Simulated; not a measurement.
An input:

Input:
```yaml
crystal:
  lattice:
    - [-1.571864755, 1.571864755, 1.571864755]
    - [1.571864755, -1.571864755, 1.571864755]
    - [1.571864755, 1.571864755, -1.571864755]
  atoms:
    - { symbol: Mo, position: [0.0, 0.0, 0.0] }
kpoints:
  mp_grid: { grid: [18, 18, 18] }
  band_path:
    path:
      - [[0.0, 0.0, 0.0], [0.5, -0.5, 0.5], [0.0, 0.0, 0.5], [0.0, 0.0, 0.0], [0.25, 0.25, 0.25], [0.5, -0.5, 0.5]]  # Γ-H-N-Γ-P-H
      - [[0.25, 0.25, 0.25], [0.0, 0.0, 0.5]]  # P-N
    npoints: 18
hamiltonian:
  xc: r2scan
  dispersion: d4
  pseudopotentials: { kind: paw }
scf:
  n_extra_bands: 8
  convergence: { dr2_threshold: 0.0000000001 }
  occupations: { method: gaussian, width: 0.1 }
checkpoint: { write: metal.run }
output:
  forces: true
  stress: true
  eigenvalues: true
  cutoff_correction: 700 eV
  dos:
    e_range: [-15.0, 12.0]
    de: 0.05
    nscf_kmesh: { grid: [28, 28, 28] }
    projected: { site_lists: { cell: [Mo] } }
```

Q: How many symmetry operations and irreducible k-points will the run report?

A: 48 operations, 195 of 5832 k-points.

Q: With a cutoff of 500 eV, how many plane waves at Γ?

A: 381.

It took very roughly 17 core-seconds on shared server cores.

Space group Im-3m (bcc (W type)). The cell was relaxed with r²SCAN+D4 under the symmetry of its start. No spin polarisation was allowed. The pairwise dispersion correction was not fitted to metals.

Potentials: the later of the program's two PAW sets.

The program is a plane-wave DFT code.
